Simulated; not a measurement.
BP in space group P6_222 (No. 180; B on 3d, P on 3c) at seven volumes, DFT-LDA with PAW potentials, shape and atoms relaxed at each. One row is withheld.

| V (Å³/atom) | P (GPa) |
|---|---|
| 9.519 | 21.21 |
| 9.832 | 13.06 |
| 10.146 | 6.04 |
| 10.460 | -0.01 |
| 10.774 | ? |
| 11.088 | -9.74 |
| 11.401 | -13.62 |

**Question.** Fit the shown pressures and predict the withheld one.

**Answer.** P = (3/2)B₀(x^(7/2) − x^(5/2))[1 + (3/4)(B′ − 4)(x − 1)] with x = (V₀/V)^(2/3). Least squares on the six rows gives V₀ = 10.459 Å³/atom, B₀ = 187 GPa, B′ = 3.93. At V = 10.774, x = 0.9804 and P = -5.23 GPa. The run itself gave -5.24 GPa.

The start of the workflow was typed in or built on a structure type; neither database checked (COD, Materials Project) lists it. It is not the phase usual at ambient conditions (space group No. 216). The LDA relaxation kept the symmetry of its start; of distortions, only those at the zone centre were tested. Each atom is bonded to four of the other element in a three-dimensional framework.

Potentials: the earlier of the program's two PAW sets. The files were generated under PBE; for other functionals the program regenerates the frozen cores, and for LDA and PBEsol the local potential too.
